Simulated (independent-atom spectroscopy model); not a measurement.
# X-ray reflectivity of Al / La / Sn / BaTiO₃ / Si

Simulated: specular X-ray reflectivity by Parratt recursion with Névot-Croce roughness and Henke factors; no beam divergence or background; θ is the grazing angle of incidence, not 2θ. Photon energy 6930.3 eV; layers from the top.

```csv
layer,density (g/cm³),thickness (nm),roughness of its top (nm)
Al,2.32,10.5,0.19
La,5.65,20.7,0.69
Sn,6.56,2.14,0.71
BaTiO₃,5.44,5.35,0.18
Si,2.33,substrate,0.3
```

(θ (°), log₁₀ R): (0.080, -0.01), (0.110, -0.01), (0.140, -0.02), (0.170, -0.03), (0.200, -0.04), (0.230, -0.06), (0.260, -0.09), (0.290, -0.16), (0.320, -0.35), (0.350, -0.82), (0.380, -1.72), (0.410, -2.05), (0.440, -1.62), (0.470, -1.56), (0.500, -1.89), (0.530, -1.96), (0.560, -1.71), (0.590, -1.75), (0.620, -2.09), (0.650, -2.48), (0.680, -2.47), (0.710, -2.60), (0.740, -3.15), (0.770, -4.09), (0.800, -3.85), (0.830, -4.94), (0.860, -3.46), (0.890, -2.92), (0.920, -2.88), (0.950, -3.31), (0.980, -3.81), (1.010, -3.00), (1.040, -2.74), (1.070, -2.85), (1.100, -3.39), (1.130, -4.90), (1.160, -3.50), (1.190, -3.29), (1.220, -3.53), (1.250, -4.31), (1.280, -4.19), (1.310, -3.86), (1.340, -4.08), (1.370, -4.83), (1.400, -4.17), (1.430, -3.85), (1.460, -3.91), (1.490, -4.10), (1.520, -3.99), (1.550, -3.86)

The reflectivity stays below one half from 0.32° on. Away from its ends the grid shows 9 minima deeper than 0.02 in log₁₀ R, and log₁₀ R is -3.9 at 1.55°.
